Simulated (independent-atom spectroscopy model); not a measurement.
Calculated for a thin film: kinematic factor at the mean atomic weight, Rutherford cross section in the laboratory frame with L'Ecuyer screening, area = atoms × cross section. Energy loss, isotope splitting and nuclear resonances are left out, resolution is ideal, and atoms about as light as the ion give no peak. Conditions: 2 MeV ⁴He ions, scattering angle 160°.

Q: Which composition gives this spectrum?

```
energy (keV)  relative intensity
        1600                47.4
        1679                75.1
        1720               100.0
```

In this model the signal per atom, relative to the largest, is 0.474 for the peak at 1600, 0.751 for the peak at 1679, 1.00 for the peak at 1720.

A. Y₂Ga₉Rh₃
B. Y₂Ga₂Rh
C. Y₃Ga₈Rh₃
D. YGaRh

A: D. Assignments: 1600 Ga, 1679 Y, 1720 Rh. Intensity over signal per atom gives Ga 47.4/0.474 ≈ 100, Y 75.1/0.751 ≈ 100, Rh 100.0/1.00 ≈ 100, in the ratio 1 : 1 : 1.
